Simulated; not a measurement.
Starting structure, C put at a top S site (YbS, Fm-3m (No. 225)):

```
CELL_PARAMETERS angstrom
3.94704 0.00000 0.00000
0.00000 3.94704 0.00000
0.00000 0.00000 24.58196
ATOMIC_POSITIONS crystal
Yb 0.00000 0.00000 0.34578
S 0.50000 0.50000 0.34578
Yb 0.50000 0.50000 0.45927
S 0.00000 0.00000 0.45780
Yb 0.00000 0.00000 0.56847
S 0.50000 0.50000 0.57481
C 0.50000 0.50000 0.64885
```

All numbers below come from DFT PBE, scalar-relativistic, plane waves, PAW. Cutoff 420 eV; k points 7×7×1 on the computed 7-atom cell (Γ-centred); Gaussian smearing, width 0.10 eV; no spin polarisation. The cell repeats along c with a dipole correction in the vacuum.

Atoms 1, 2 (counted from 1) are held. The cell is fixed. Force threshold 0.03 eV/Å.

Q: Where does it end?

A: The energy falls by 1.254 eV in 10 steps, to:

```yaml
crystal:
  lattice:
    - [3.94704, 0.00000, 0.00000]
    - [0.00000, 3.94704, 0.00000]
    - [0.00000, 0.00000, 24.58196]
  atoms:
    - { symbol: Yb, position: [0.00000, 0.00000, 0.34578] }
    - { symbol: S, position: [0.50000, 0.50000, 0.34578] }
    - { symbol: Yb, position: [0.50000, 0.50000, 0.46313] }
    - { symbol: S, position: [0.00000, 0.00000, 0.45478] }
    - { symbol: Yb, position: [0.00000, 0.00000, 0.63044] }
    - { symbol: S, position: [0.50000, 0.50000, 0.57351] }
    - { symbol: C, position: [0.50000, 0.50000, 0.64531] }
```

Spin-orbit coupling is left out, which matters for the bands of heavy elements. Without a Hubbard U the f levels lie too near the Fermi level, so gaps, band edges and the localisation of f electrons are unreliable.

Wall times: PBE cell relaxation (2 atoms), 6.5 s; PBE relaxation (7 atoms), 1.8 min. They ran on 4 threads of Arm Neoverse V2. Launch command: `dft run input.yaml --threads 4 --pin off --max-ram 10240MiB --backend cpu --events-out ev --progress --plain --runs-dir out`. Each time covers all that its run computed. The hosts were shared, and the program was a development build.
